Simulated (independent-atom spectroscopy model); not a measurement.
Ion backscattering of TbTlTe₂

Material: TbTlTe₂, density 7.316 g/cm³ (from a DFT-relaxed cell). Calculated for a thin film: kinematic factor at the mean atomic weight, Rutherford cross section in the laboratory frame with L'Ecuyer screening, area = atoms × cross section. Energy loss, isotope splitting and nuclear resonances are left out, resolution is ideal, and atoms about as light as the ion give no peak.

Input settings:

```yaml
task: "rbs"
elements: ["Tb", "Tl", "Te"]
counts: [1, 1, 2]
density: 7.316   # g/cm^3
ion: "He"
ion_energy: 2.3   # MeV
scattering_angle: 170   # deg
```

Conditions: 2.3 MeV ⁴He ions, scattering angle 170°.

```csv
energy (keV),assignment,relative intensity,kinematic factor,cross section (b/sr)
2031,Te,82.9,0.8829,2.66
2081,Tb,64.6,0.9048,4.15
2128,Tl,100.0,0.9252,6.42
```

Problem. How do the shares of the listed intensity compare with the atomic fractions?

Solution. Tl: 40.4 % of the intensity, 25.0 % of the atoms; Te: 33.5 % of the intensity, 50.0 % of the atoms; Tb: 26.1 % of the intensity, 25.0 % of the atoms. The Rutherford cross section grows roughly as Z².
